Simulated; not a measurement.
Input:

Input:
```yaml
crystal:
  lattice:
    - [2.8637816321, 0.0, 0.0]
    - [-1.431890816, 2.4801076443, 0.0]
    - [0.0, 0.0, 25.72095]
  atoms:
    - { symbol: Al, position: [0.3333333333, 0.6666666667, 0.863636] }
    - { symbol: Al, position: [0.6666666667, 0.3333333333, 0.954545] }
    - { symbol: Al, position: [0.3333333333, 0.6666666667, 0.045455] }
    - { symbol: Al, position: [0.6666666667, 0.3333333333, 0.136364] }
    - { symbol: Al, position: [0.0, 0.0, 0.227273] }
    - { symbol: Al, position: [0.3333333333, 0.6666666667, 0.318182] }
    - { symbol: Al, position: [0.6666666667, 0.3333333333, 0.409091] }
    - { symbol: Al, position: [0.0, 0.0, 0.5] }
    - { symbol: Al, position: [0.3333333333, 0.6666666667, 0.590909] }
    - { symbol: Al, position: [0.6666666667, 0.3333333333, 0.681818] }
    - { symbol: Al, position: [0.0, 0.0, 0.772727] }
kpoints:
  mp_grid: { grid: [13, 13, 2] }
basis: { xc_grid: 2 }
hamiltonian:
  xc: pbe
  pseudopotentials: { paw: { folder: ./paw }, kind: paw }
scf:
  occupations: { method: gaussian, width: 0.1 }
relax:
  f_tol: 0.02
  max_steps: 150
  cell: {}
output: { eigenvalues: true }
```

Output (shortened):

```
Pseudopotential: Al, paw, valence charge 3
Functional definition: PBE
Crystal: 11 atoms, lattice volume = 182.683 Å³
Basis set: ecut = 420 eV, 3601 PW (Γ), exchange–correlation on 40×40×360 points (8 copies of the dense FFT grid, shifted against one another)
Bands: 28, of which v1, the nominal top of the filled ones, is band 17 counted from 1 (16 counted from 0)
Symmetry: 12 space group operations
Space group: P-3m1 (ITA 164), of the structure as read, at distance tolerance 5.7e-5 Å
k-points: 42 of 338
SCF iter   1: F=—  HF=-5912.860180 eV  |F-HF|=—  |Δ(HF+E_count)|=         —  Δρ=2.23e-2  dr2=9.86e-1  ethr=3.10e-3  ⟨swp⟩=7.0  Hψ=6077  notcnv=0  defer=9
preconditioner: auto → Kerker (q_TF=auto, 2.051 Å⁻¹)
SCF iter   2: F=—  HF=-5912.711037 eV  |F-HF|=—  |Δ(HF+E_count)|=   1.49e-1  Δρ=1.48e-2  dr2=4.35e-1  ethr=2.99e-3  ⟨swp⟩=1.0  Hψ=1512  notcnv=0  defer=13
SCF iter   3: F=—  HF=-5912.496935 eV  |F-HF|=—  |Δ(HF+E_count)|=   2.14e-1  Δρ=5.30e-4  dr2=4.39e-4  ethr=1.32e-3  ⟨swp⟩=1.7  Hψ=1081  notcnv=0  defer=192
SCF iter   4: F=—  HF=-5912.496074 eV  |F-HF|=—  |Δ(HF+E_count)|=   8.61e-4  Δρ=1.44e-4  dr2=4.04e-5  ethr=1.33e-6  ⟨swp⟩=2.1  Hψ=1629  notcnv=0  defer=209
SCF iter   5: F=—  HF=-5912.496054 eV  |F-HF|=—  |Δ(HF+E_count)|=   1.97e-5  Δρ=2.88e-5  dr2=1.36e-6  ethr=1.22e-7  ⟨swp⟩=2.1  Hψ=1684  notcnv=0  defer=211
SCF iter   6: F=-5912.496054 eV  HF=-5912.496054 eV  |F-HF|=1.01e-8  |Δ(HF+E_count)|=   4.91e-8  Δρ=3.31e-6  dr2=2.72e-8  ethr=3.03e-10  ⟨swp⟩=10.1  Hψ=5815  notcnv=0
SCF 1 converged in 6 iterations: F = -5912.496054 eV  dr2 = 2.72e-8
relax step   1: F+E_penalty+E_count = -5912.49605436 eV  Δ(F+E_penalty+E_count) = +0.000e0 eV  max|allowed force component| = 5.403e-2 eV/Å  Δτ_max = 0.0000 Å  P = -0.427 GPa  Ω = 182.683 Å³  (6 SCF iters, dr2 threshold 1.00e-7 eV, accepted)
Crystal: 11 atoms, lattice volume = 181.288 Å³
Basis set: ecut = 420 eV, 3565 PW (Γ), exchange–correlation on 40×40×360 points (8 copies of the dense FFT grid, shifted against one another)
iter 1 solved again at ethr=2.51e-4 eV; its pass at ethr=3.10e-3 eV (dr2=8.29e-2 eV) is discarded
SCF iter   1: F=—  HF=-5912.503385 eV  |F-HF|=—  |Δ(HF+E_count)|=         —  Δρ=1.13e-3  dr2=8.07e-2  ethr=2.51e-4  ⟨swp⟩=1.4  Hψ=6797  notcnv=0
preconditioner: auto → Kerker (q_TF=auto, 2.054 Å⁻¹)
SCF iter   2: F=—  HF=-5912.501740 eV  |F-HF|=—  |Δ(HF+E_count)|=   1.65e-3  Δρ=6.31e-4  dr2=1.63e-2  ethr=2.44e-4  ⟨swp⟩=1.0  Hψ=1176  notcnv=0
SCF iter   3: F=—  HF=-5912.501252 eV  |F-HF|=—  |Δ(HF+E_count)|=   4.88e-4  Δρ=1.19e-4  dr2=3.67e-5  ethr=4.93e-5  ⟨swp⟩=1.0  Hψ=1176  notcnv=0
SCF iter   4: F=—  HF=-5912.501246 eV  |F-HF|=—  |Δ(HF+E_count)|=   6.34e-6  Δρ=1.03e-5  dr2=3.03e-6  ethr=3.33e-9  ⟨swp⟩=11.7  Hψ=6889  notcnv=0
SCF iter   5: F=-5912.501246 eV  HF=-5912.501246 eV  |F-HF|=2.07e-8  |Δ(HF+E_count)|=   1.40e-7  Δρ=1.46e-6  dr2=2.29e-8  ethr=3.33e-9  ⟨swp⟩=3.2  Hψ=2692  notcnv=0
SCF 2 converged in 5 iterations: F = -5912.501246 eV  dr2 = 2.29e-8
relax step   2: F+E_penalty+E_count = -5912.50124575 eV  Δ(F+E_penalty+E_count) = -5.191e-3 eV  max|allowed force component| = 9.935e-3 eV/Å  Δτ_max = 0.0317 Å  P = +0.182 GPa  Ω = 181.288 Å³  energy of the carried Pulay correction = +3.209e-4 eV  (5 SCF …
Crystal: 11 atoms, lattice volume = 181.648 Å³
iter 1 solved again at ethr=4.79e-7 eV; its pass at ethr=3.10e-3 eV (dr2=1.58e-4 eV) is discarded
SCF iter   1: F=—  HF=-5912.501847 eV  |F-HF|=—  |Δ(HF+E_count)|=         —  Δρ=1.60e-4  dr2=1.66e-4  ethr=4.79e-7  ⟨swp⟩=2.2  Hψ=6587  notcnv=0
preconditioner: auto → Kerker (q_TF=auto, 2.053 Å⁻¹)
SCF iter   2: F=—  HF=-5912.501822 eV  |F-HF|=—  |Δ(HF+E_count)|=   2.42e-5  Δρ=9.76e-5  dr2=4.35e-5  ethr=4.79e-7  ⟨swp⟩=1.0  Hψ=1176  notcnv=0
SCF iter   3: F=—  HF=-5912.501813 eV  |F-HF|=—  |Δ(HF+E_count)|=   9.34e-6  Δρ=1.31e-5  dr2=3.79e-7  ethr=1.32e-7  ⟨swp⟩=1.1  Hψ=1217  notcnv=0
SCF iter   4: F=-5912.501813 eV  HF=-5912.501813 eV  |F-HF|=5.00e-9  |Δ(HF+E_count)|=   1.25e-7  Δρ=1.23e-6  dr2=6.86e-9  ethr=5.64e-10  ⟨swp⟩=7.4  Hψ=4560  notcnv=0
SCF 3 converged in 4 iterations: F = -5912.501813 eV  dr2 = 6.86e-9
relax step   3: F+E_penalty+E_count = -5912.50181291 eV  Δ(F+E_penalty+E_count) = -5.672e-4 eV  max|allowed force component| = 4.715e-3 eV/Å  Δτ_max = 0.0017 Å  P = +0.029 GPa  Ω = 181.648 Å³  energy of the carried Pulay correction = +2.377e-4 eV  (4 SCF …
Crystal: 11 atoms, lattice volume = 181.717 Å³
iter 1 solved again at ethr=4.65e-7 eV; its pass at ethr=3.10e-3 eV (dr2=1.53e-4 eV) is discarded
SCF iter   1: F=—  HF=-5912.501936 eV  |F-HF|=—  |Δ(HF+E_count)|=         —  Δρ=1.38e-4  dr2=1.59e-4  ethr=4.65e-7  ⟨swp⟩=1.9  Hψ=6358  notcnv=0
preconditioner: auto → Kerker (q_TF=auto, 2.053 Å⁻¹)
SCF iter   2: F=—  HF=-5912.501925 eV  |F-HF|=—  |Δ(HF+E_count)|=   1.05e-5  Δρ=8.60e-5  dr2=4.07e-5  ethr=4.65e-7  ⟨swp⟩=1.0  Hψ=1176  notcnv=0
SCF iter   3: F=—  HF=-5912.501915 eV  |F-HF|=—  |Δ(HF+E_count)|=   1.03e-5  Δρ=9.52e-6  dr2=2.38e-7  ethr=1.23e-7  ⟨swp⟩=1.0  Hψ=1177  notcnv=0
SCF iter   4: F=—  HF=-5912.501917 eV  |F-HF|=—  |Δ(HF+E_count)|=   2.05e-6  Δρ=9.15e-7  dr2=3.40e-9  ethr=4.09e-11  ⟨swp⟩=7.5  Hψ=4772  notcnv=0
SCF iter   5: F=-5912.501917 eV  HF=-5912.501917 eV  |F-HF|=9.09e-12  |Δ(HF+E_count)|=  7.64e-11  Δρ=1.80e-7  dr2=5.27e-11  ethr=1.03e-11  ⟨swp⟩=1.9  Hψ=3032  notcnv=0
SCF 4 converged in 5 iterations: F = -5912.501917 eV  dr2 = 5.27e-11
relax step   4: F+E_penalty+E_count = -5912.50191696 eV  Δ(F+E_penalty+E_count) = -1.041e-4 eV  max|allowed force component| = 8.181e-4 eV/Å  Δτ_max = 0.0018 Å  P = +0.003 GPa  Ω = 181.717 Å³  energy of the carried Pulay correction = +2.220e-4 eV  (5 SCF …
Crystal: 11 atoms, lattice volume = 181.717 Å³
iter 1 solved again at ethr=5.33e-8 eV; its pass at ethr=3.10e-3 eV (dr2=1.76e-5 eV) is discarded
SCF iter   1: F=—  HF=-5912.501730 eV  |F-HF|=—  |Δ(HF+E_count)|=         —  Δρ=6.10e-6  dr2=1.73e-8  ethr=5.33e-8  ⟨swp⟩=3.5  Hψ=9485  notcnv=0
preconditioner: auto → Kerker (q_TF=auto, 2.053 Å⁻¹)
SCF iter   2: F=—  HF=-5912.501727 eV  |F-HF|=—  |Δ(HF+E_count)|=   3.13e-6  Δρ=3.18e-6  dr2=4.29e-9  ethr=5.23e-11  ⟨swp⟩=2.1  Hψ=1898  notcnv=0
SCF iter   3: F=—  HF=-5912.501727 eV  |F-HF|=—  |Δ(HF+E_count)|=   1.34e-8  Δρ=1.58e-6  dr2=1.12e-9  ethr=1.30e-11  ⟨swp⟩=1.1  Hψ=1244  notcnv=0
SCF iter   4: F=-5912.501727 eV  HF=-5912.501727 eV  |F-HF|=2.73e-12  |Δ(HF+E_count)|=   4.28e-9  Δρ=7.43e-8  dr2=1.04e-11  ethr=1.00e-12  ⟨swp⟩=5.0  Hψ=5166  notcnv=0
SCF 5 converged in 4 iterations: F = -5912.501727 eV  dr2 = 1.04e-11
relax step   5: F+E_penalty+E_count = -5912.50172737 eV  Δ(F+E_penalty+E_count) = +1.896e-4 eV  max|allowed force component| = 8.320e-4 eV/Å  Δτ_max = 0.0000 Å  P = +0.001 GPa  Ω = 181.717 Å³  stress off target by 1.11e-2 GPa  SCF on the basis re-selected at …
basis re-selected at this cell: Δ(F+E_penalty+E_count) = +1.896e-4 eV, ΔP = -0.002 GPa vs the last step
the relaxation is at rest under the 12 symmetry operations that the run kept from its start: a minimum is not shown …
SCF converged after 4 iterations
Stability not checked: this state was not tested for a lower state beside it, because too few of the mixer's solves of this state at the end of the SCF gave a …
Free energy (F): -5912.501727 eV
Harris-Foulkes:  -5912.501727 eV  (|F-HF|=2.73e-12)
Internal energy: -5912.481443 eV  (E = F + TS)
E sigma→0 (E₀):  -5912.491585 eV
Entropy (-TS):   -0.020284 eV (-1.844 meV/atom)
Fermi energy:    7.905294 eV
--- Per-component energies (eV) ---
  E_band       = 115.696249
  E_kinetic    = 247.212825
  E_local      = 115.034793  (includes V_loc(G=0)·N_el)
  E_nonlocal   = 109.999533
  E_hartree    = 1.257941
  E_xc         = -414.390335
  E_vxc        = -320.638982  (∫ρ·V_xc dr)
  E_paw        = -5163.439583  (= ΣΔE_a)
  E_vpaw       = -38.427775  (= ΣTr[D̂ρ^β])
  E_aug_tail   = -0.000024  (compensation charges beyond the density's cutoff)
  E_ewald      = -808.156593
  E_smearing   = -0.020284  (= −TS)
  E_closure    =  0.000000  (closes the sum)
  Σ components = -5912.501727   (vs F -5912.501727, Δ=0.00e0)
  [band-id]    e_kinetic+e_local+e_nonlocal+2·e_hartree+e_vxc+e_vpaw+e_augmentation_tail = 115.696251   (vs E_band 115.696249, Δ=1.86e-6)
--- Forces (eV/Å), atoms counted from 1 ---
  atom   1  Al     0.00000000     0.00000000     0.00083199
  atom   2  Al     0.00000000     0.00000000     0.00020252
  atom   3  Al     0.00000000     0.00000000    -0.00020252
  atom   4  Al     0.00000000     0.00000000    -0.00083199
  atom   5  Al     0.00000000     0.00000000    -0.00029047
  atom   6  Al     0.00000000     0.00000000     0.00021371
  atom   7  Al     0.00000000     0.00000000     0.00004915
  atom   8  Al     0.00000000     0.00000000     0.00000000
  atom   9  Al     0.00000000     0.00000000    -0.00004915
  atom  10  Al     0.00000000     0.00000000    -0.00021371
  atom  11  Al     0.00000000     0.00000000     0.00029047
  max |Σ_I F_I| component: 2.58e-18 eV/Å
--- Stress (GPa, compression-positive) ---
       -0.003972       0.000000       0.000000
        0.000000      -0.003972       0.000000
        0.000000       0.000000       0.011094
  P = ⅓ Tr σ = 0.0011 GPa (0.011 kbar)
--- Band table (eV; the first three rows and the last of 42) ---
  k-point 0: bands = ["-3.1993", "-2.9849", "-2.9474", "-2.2930", "-2.2813", "-1.1639", "-1.1613", "0.3907", "0.4046", "2.3636", "2.3901", "4.7692", "4.7978", "7.5524", "7.5636", "10.6982", "10.6998", "14.1569", "14.1577", "17.7830", "17.8227", "18.4653", …
  k-point 1: bands = ["-3.1614", "-3.1179", "-2.6928", "-2.6724", "-1.7816", "-1.7785", "-0.4407", "-0.4315", "1.3250", "1.3481", "3.3950", "3.6657", "6.1124", "6.1323", "9.0818", "9.0886", "12.3930", "12.3932", "15.9687", "15.9785", "18.4998", "18.4998", …
  k-point 2: bands = ["-3.0576", "-2.8433", "-2.8059", "-2.1521", "-2.1405", "-1.0241", "-1.0215", "0.5288", "0.5427", "2.4993", "2.5259", "4.9026", "4.9315", "7.6803", "7.6919", "10.8129", "10.8187", "14.2174", "14.2509", "16.0891", "16.2782", "16.2998", …
  k-point 41: bands = ["3.4834", "3.5234", "3.9240", "3.9395", "4.7562", "4.7583", "5.2106", "5.2140", "5.2194", "5.2848", "5.6145", "5.6275", "5.6895", "5.6930", "5.9921", "6.0101", "6.3533", "6.4373", "6.4992", "6.5277", "7.2985", "7.7095", "7.8682", …
--- Relaxed structure (4 steps of the walk, 4 accepted, 1 SCFs on fresh bases) ---
  F+E_penalty+E_count = -5912.50172737 eV   max|allowed force component| = 8.320e-4 eV/Å   (the final SCF, on the basis selected at the relaxed cell)
  cell:  # Å, volume = 181.7166 Å³
    - [2.868195240739106, -2.891208035935329e-11, -1.2494020580343778e-18]
    - [-1.4340976203445148, 2.483929941508146, 1.2494020580343739e-18]
    - [-1.1221458893421816e-17, 6.478712312968071e-18, 25.506244177318433]
  atoms:
    - { symbol: Al, position: [0.33333333333333337, 0.6666666666666666, 0.8625361357190681] }
    - { symbol: Al, position: [0.6666666666666667, 0.33333333333333337, 0.9538742682705915] }
    - { symbol: Al, position: [0.33333333333333337, 0.6666666666666666, 0.0461257317294083] }
    - { symbol: Al, position: [0.6666666666666667, 0.33333333333333337, 0.13746386428093196] }
    - { symbol: Al, position: [3.1090620224812852e-19, -3.109062022481285e-19, 0.2280830725883545] }
    - { symbol: Al, position: [0.33333333333333337, 0.6666666666666666, 0.3187403351463751] }
    - { symbol: Al, position: [0.6666666666666667, 0.33333333333333337, 0.4093339273641003] }
    - { symbol: Al, position: [0.0, 0.0, 0.5] }
    - { symbol: Al, position: [0.33333333333333337, 0.6666666666666666, 0.5906660726358998] }
    - { symbol: Al, position: [0.6666666666666667, 0.33333333333333337, 0.6812596648536248] }
    - { symbol: Al, position: [-3.109062022481298e-19, 3.1090620224812824e-19, 0.7719169274116455] }
```

Cost: roughly 90 core-seconds on shared cores.

The start of the workflow was typed in or built on a structure type; neither database checked (COD, Materials Project) lists it. It is the usual face-centred cubic aluminium (space group No. 225) with an intrinsic stacking fault repeated every 11 close-packed layers, not a separate phase. Symmetry was held in the PBE relaxation; its stability against distortions is not shown here.

Potentials: the earlier of the program's two PAW sets.

The program is a plane-wave DFT code.
